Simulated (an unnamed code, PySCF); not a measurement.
H2S2 (SMILES SS): values from several kinds of calculation

| quantity | value | level | conditions |
|---|---|---|---|
| highest occupied level | -8.91 eV | CAM-B3LYP/def2-TZVPD, PySCF | [1] |
| highest occupied level | -10.44 eV | HF/def2-TZVPD, PySCF | [2] |
| highest occupied level | -8.75 eV | M06-2X/def2-TZVPD, PySCF | [2] |
| highest occupied level | -6.36 eV | PBE/def2-TZVPD, PySCF | [1] |
| highest occupied level | -6.37 eV | PBE/def2-TZVPD, PySCF | [2] |
| highest occupied level | -6.61 eV | r2SCAN/def2-TZVPD, PySCF | [1] |
| orbital gap | 8.74 eV | CAM-B3LYP/def2-TZVPD, PySCF | [1] |
| orbital gap | 11.61 eV | HF/def2-TZVPD, PySCF | [2] |
| orbital gap | 8.25 eV | M06-2X/def2-TZVPD, PySCF | [2] |
| orbital gap | 4.27 eV | PBE/def2-TZVPD, PySCF | [1] |
| orbital gap | 4.13 eV | PBE/def2-TZVPD, PySCF | [2] |
| orbital gap | 4.80 eV | r2SCAN/def2-TZVPD, PySCF | [1] |
| atomisation energy | 242.9 kcal/mol | CCSD(T)/CBS(cc-pV(Q+d)Z,cc-pV(5+d)Z) + [CCSDT(Q) - CCSD(T)]/cc-pV(T+d)Z + [CCSDTQ - CCSDT(Q)]/cc-pV(D+d)Z + core + X2C, the unnamed code | [3] |
| atomisation energy De | 242.3 kcal/mol | CCSD(T)/CBS(def2-TZVPPD,def2-QZVPPD), the unnamed code | [4] |
| vertical ionisation energy (to the doublet) | 10.18 eV | RI-MP2/CBS(aug-cc-pV(T+d)Z,aug-cc-pV(Q+d)Z)+[CCSD(T)-MP2]/aug-cc-pV(T+d)Z, the unnamed code | [4] |

[1] gas phase, geometry PBE0-D3(BJ)/def2-TZVP. [2] gas phase, geometry B3LYP-D3(BJ)/def2-TZVP. [3] electronic, to ground-state atoms. No spin-orbit coupling. [4] geometry B3LYP-D3(BJ)/def2-TZVP (unnamed code). Frozen core, no spin-orbit coupling.

Levels differ between rows, so values are not all on one footing.
